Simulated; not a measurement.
CeGe$_{2}$Ru$_{2}$:
```
CELL_PARAMETERS angstrom
     -2.14071     2.14071     4.97877
      2.14071    -2.14071     4.97877
      2.14071     2.14071    -4.97877
ATOMIC_POSITIONS crystal
  Ce 0.00000 0.00000 0.00000
  Ge 0.63372 0.63372 0.00000
  Ge 0.36628 0.36628 0.00000
  Ru 0.25000 0.75000 0.50000
  Ru 0.75000 0.25000 0.50000
```
The run started spin-polarised and ended ferromagnetic, with the moment mainly on Ce.

Relaxed with r²SCAN. Special points in fractions of this cell's reciprocal vectors: Γ (0.000, 0.000, 0.000); X (0.000, 0.000, 0.500); P (0.250, 0.250, 0.250); N (0.000, 0.500, 0.000); M (0.500, 0.500, -0.500); S (0.296, 0.704, -0.296); S0 (-0.296, 0.296, 0.296); R (-0.092, 0.092, 0.500); G (0.500, 0.500, -0.092).

Problem. List the band energies nearest the Fermi level at these points for the unnamed program at the r²SCAN level (PAW).

Solution. In eV from the Fermi level; about four levels below and three above (degenerate sets whole), none deeper than 8.9 eV; points with the same levels are listed once.

| k | below | above |
|---|---|---|
| Γ ↑ | -0.68 -0.68 -0.41 -0.38 -0.23 | 0.28 0.35 0.35 |
| X ↑ | -0.89 -0.78 -0.66 -0.14 | 0.09 0.55 0.63 |
| P ↑ | -0.80 -0.64 -0.52 -0.52 | 0.08 0.59 0.59 |
| N ↑ | -1.57 -1.12 -0.45 -0.05 | 0.57 0.61 0.85 |
| M ↑ | -2.44 -2.44 -0.41 -0.14 | 0.16 0.16 0.64 0.64 |
| S ↑ | -1.48 -1.38 -1.38 -0.34 | 0.22 0.63 0.76 |
| R ↑ | -1.40 -0.68 -0.41 -0.09 | 0.49 0.57 0.68 |
| Γ ↓ | -0.56 -0.56 -0.44 -0.23 | 0.07 1.10 1.10 |
| X ↓ | -0.69 -0.67 -0.62 -0.01 | 1.34 1.35 1.36 |
| P ↓ | -0.65 -0.64 -0.36 -0.36 | 1.37 1.37 1.40 |
| N ↓ | -1.72 -1.58 -0.98 -0.32 | 0.98 1.19 1.40 |
| M ↓ | -2.43 -2.43 -2.32 -0.24 | 0.23 0.23 1.20 |
| S ↓ | -1.74 -1.46 -1.40 -1.40 | 0.79 1.14 1.25 |
| R ↓ | -2.12 -1.78 -1.32 -0.69 | 0.03 0.24 1.35 |

Space group I4/mmm. The first step of the workflow began from a Materials Project structure, measured or hypothetical; the Crystallography Open Database copy checked does not list it. Its standing as an ambient phase is unchecked. The r²SCAN relaxation kept the symmetry of its start; its stability against distortions is not shown here. Magnetic state: ferromagnetic, the only order run, not a proven ground state. The 4f shell is in the valence, and the state reached may lie above the lowest one. Other orbital occupations within this spin state were not tried. No Hubbard U is applied. Spin–orbit coupling is left out wherever it is not named.

Potentials: the later of the program's two PAW sets.
